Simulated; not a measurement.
BaHfO₃:
```xyz
5
Lattice="4.1212 0.0000 0.0000 0.0000 4.1212 0.0000 0.0000 0.0000 4.1212" Properties=species:S:1:pos:R:3 pbc="T T T"
Ba     0.0000     0.0000     0.0000
Hf     2.0606     2.0606     2.0606
O      0.0000     2.0606     2.0606
O      2.0606     2.0606     0.0000
O      2.0606     0.0000     2.0606
```

Tensor components refer to the Cartesian frame of this cell.

Task: Give the high-frequency dielectric tensor and the Born effective charge tensors of the independent atoms from DFPT, plane-wave PAW LDA.

Result: 
ε∞:
```
4.77  0.00  0.00
0.00  4.77  0.00
0.00  0.00  4.77
```
Z* of atom 1 (Ba), rows: field, columns: displacement, in e:
```
2.77  0.00  0.00
0.00  2.77  0.00
0.00  0.00  2.77
```
Z* of atom 2 (Hf), rows: field, columns: displacement, in e:
```
5.89  0.00  0.00
0.00  5.89  0.00
0.00  0.00  5.89
```
Z* of atom 3 (O), rows: field, columns: displacement, in e:
```
-4.59   0.00   0.00
 0.00  -2.03   0.00
 0.00   0.00  -2.03
```

Born charges measure polarisation by displacement and can exceed static charges by far.

Space group Pm-3m (cubic perovskite). Symmetry was held in the LDA relaxation; phonons on a q-mesh show weakly imaginary modes. No spin polarisation was allowed. Spin–orbit coupling is left out wherever it is not named.

Potentials: the later of the program's two PAW sets.
